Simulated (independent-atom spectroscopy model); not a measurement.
**Electron backscattering and penetration of PbSO₄**

Material: PbSO₄, density 5.255 g/cm³ (from a DFT-relaxed cell). Simulated by single-scattering Monte Carlo in a thick homogeneous target (6000 tracks per energy, so values carry statistical noise): Dirac partial-wave elastic cross sections of free atoms and continuous slowing down by the Joy-Luo formula, without straggling or secondary electrons. Tracks are followed down to 3 % of the beam energy or 100 eV, whichever is larger.

Beam tilt 0° from the normal.

```
beam (keV)  backscatter coefficient  mean exit energy / beam energy  depth holding 99 % of tracks (nm)  median deposition depth (nm)  radius holding 90 % of exits (nm)
         7                     0.35                            0.72                                360                           110                                180
        15                     0.38                            0.72                               1200                           340                                600
        25                     0.39                            0.75                               2600                           770                               1300
```

Run: 1.4 s of CPU time on 1 thread of Intel(R) Xeon(R) Processor @ 2.60GHz (shared host), peak memory 0.87 GiB.
